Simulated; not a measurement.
Bi2Te2PbS2: do the settings matter for the field gradients?

This input was run with an electronic-structure code:

```yaml
crystal:
  lattice:
    - [2.1350489009, 1.2326710576, 13.47096]
    - [-2.1350489009, 1.2326710576, 13.47096]
    - [0.0, -2.4653421153, 13.47096]
  atoms:
    - { symbol: Bi, position: [0.58139, 0.58139, 0.58139] }
    - { symbol: Bi, position: [0.41861, 0.41861, 0.41861] }
    - { symbol: Te, position: [0.87066, 0.87066, 0.87066] }
    - { symbol: Te, position: [0.12934, 0.12934, 0.12934] }
    - { symbol: Pb, position: [0.0, 0.0, 0.0] }
    - { symbol: S, position: [0.29134, 0.29134, 0.29134] }
    - { symbol: S, position: [0.70866, 0.70866, 0.70866] }
kpoints:
  mp_grid: { grid: [12, 12, 12] }
scf:
  occupations: { method: fermi_dirac, width: 0.02 }
  mixing: { preconditioner: kerker_dos }
hamiltonian:
  xc: pbe
  pseudopotentials: { kind: paw }
output:
  forces: true
  stress: true
  populations: true
  efg:
    quadrupole_moments_barn: { Bi: -0.516, S: -0.0694 }
    contact_densities: true
  write_density: true
  write_potential: true
  elf: true
  volumetric_format: npy
```

```sh
dft run input.yaml --threads 1 --pin off --max-ram 3072MiB --backend cpu --events-out ev --progress --plain --runs-dir out
```

It converged. Of its output the block on the nuclei alone is shown, without the SCF iterations, energies, forces and stress (one atom of each set):

```
--- PAW observables at the nuclei: V_zz in 10²¹ V/m², potentials from the cell's mean, atoms counted from 1 ---
  atom   1  Bi V_zz =    -0.920638   η = 0.0000   by run symmetry: allowed   C_q = +11.4866 MHz
            electrostatic potential = -17828.166120 V   contact ρ = 17906655.776236 e/Å³
  atom   3  Te V_zz =    +0.238127   η = 0.0000   by run symmetry: allowed
            electrostatic potential = -8648.271344 V   contact ρ = 1468753.132241 e/Å³
  atom   5  Pb V_zz =    +0.838488   η = 0.0000   by run symmetry: allowed
            electrostatic potential = -17477.787042 V   contact ρ = 16532726.510703 e/Å³
  atom   6  S  V_zz =    +0.027367   η = 0.0000   by run symmetry: allowed   C_q = -0.0459 MHz
            electrostatic potential = -1636.264419 V   contact ρ = 19770.948298 e/Å³
```

**Question.** Can these gradients be trusted, and how do they compare with a run on standard settings?

**Answer.** As results of these settings, within the limits told below. Against the standard input the change is `scf.mixing.preconditioner`: not typed → kerker_dos; `kpoints.mp_grid.grid`: [8, 8, 8] → [12, 12, 12]. A site carries the number of its first atom; V_zz in 10²¹ V/m².

| site | V_zz standard | η standard | V_zz here | η here |
| --- | --- | --- | --- | --- |
| Bi | -0.93 | 0.00 | -0.92 | 0.00 |
| Te | 0.35 | 0.00 | 0.24 | 0.00 |
| Pb | 0.90 | 0.00 | 0.84 | 0.00 |
| S | 0.053 | 0.00 | 0.027 | 0.00 |

The largest change of V_zz is on Te, from 0.35 to 0.24. In per cent, |V_zz| changes by -1 on Bi, -7 on Pb (all sites that start above 0.5). SCF iterations: 7 and 8.

On the reference run: The values hang on the deposited positions: relaxing the atoms moves V_zz on Te from 0.35 to 0.78, on S from 0.053 to 0.004. Spin–orbit coupling is left out, which by the program's warning shifts gradients at and beside heavy atoms such as Bi and Pb by some per cent, and by up to a factor of two. With a gap of 0.3 eV on this mesh, small gradients can still move by 0.1 × 10²¹ V/m² or more as the k-mesh gets denser.

Time and hardware: 3 timed runs behind this (inputs of 7 atoms) took 1.7 to 7 min of wall time each, on one thread of Arm Neoverse N1. The hosts were shared, and the program was a development build.
